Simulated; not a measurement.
Total density of states per atom from plane-wave PAW PBE, in 0.25 eV bins, energy from the Fermi level:

(E (eV), states/eV/atom): (-7.85, 0.18); (-7.60, 0.21); (-7.35, 0.24); (-7.10, 0.32); (-6.85, 0.48); (-6.60, 0.39); (-6.35, 0.45); (-6.10, 0.57); (-5.85, 0.28); (-5.60, 0.24); (-5.35, 0.52); (-5.10, 1.07); (-4.85, 1.51); (-4.60, 1.57); (-4.35, 1.51); (-4.10, 1.66); (-3.85, 1.47); (-3.60, 1.28); (-3.35, 1.01); (-3.10, 1.35); (-2.85, 2.04); (-2.60, 1.56); (-2.35, 1.48); (-2.10, 0.82); (-1.85, 0.53); (-1.60, 0.40); (-1.35, 0.35); (-1.10, 0.35); (-0.85, 0.34); (-0.60, 0.35); (-0.35, 0.35); (-0.10, 0.36); (0.15, 0.43); (0.40, 0.33); (0.65, 0.26); (0.90, 0.35); (1.15, 0.31); (1.40, 0.27); (1.65, 0.26); (1.90, 0.26); (2.15, 0.38); (2.40, 0.40); (2.65, 0.43); (2.90, 0.34); (3.15, 0.30); (3.40, 0.28); (3.65, 0.33); (3.90, 0.33); (4.15, 0.38); (4.40, 0.50); (4.65, 0.46)

Which compound is it?
A. AlPd, Cmcm (Al on 4c, Pd on 4c)
B. AlN, rock salt
C. AlP, CsCl type
D. Al, Fd-3m (Al on 8a, Al on 16d)

A, AlPd, Cmcm (Al on 4c, Pd on 4c). Within 0.5 eV of the Fermi level: Al 3p 55 %, Pd 4d 27 %, Al 3s 10 %, outside the projected shells 7 %. Projections are on Löwdin-orthogonalised atomic valence shells; empty p or d shells of many metals are not among them.

The start of the workflow was typed in or built on a structure type; neither database checked (COD, Materials Project) lists it. Its standing as an ambient phase is unchecked. The PBE relaxation kept the symmetry of its start; whether a distortion lowers the energy is not shown. No spin polarisation was allowed. Spin–orbit coupling is left out wherever it is not named.

Potentials: the earlier of the program's two PAW sets.
